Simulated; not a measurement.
LiC6 (Cmmm), relaxed with r²SCAN (plane waves, PAW): a = 2.4959 Å, b = 12.9127 Å, c = 3.5821 Å, α = β = γ = 90.00°.

- ΔH_f (eV/atom) = 0.02
- B₀ by P(V) fit (GPa) = 75.7

Question: The same phase is relaxed and computed with PBE in the same code. What are the cell and these values now?

Answer: a = 2.506 Å, b = 12.965 Å, c = 3.648 Å, α = β = γ = 90.00°.

- ΔH_f (eV/atom): 0.04
- B₀ by P(V) fit (GPa): 70.0

Typed or built starts, not in the databases checked: LiC6, Cmmm (C on 4i, C on 4i, C on 4i, Li on 2c). All cells were relaxed under the symmetry of their starts (and spin orders); stability against distortions was not tested throughout.

Potentials: the later of the program's two PAW sets.

The program is a plane-wave DFT code.

Formation energies count from the lowest solids of the elements computed at the same level, not from gases.
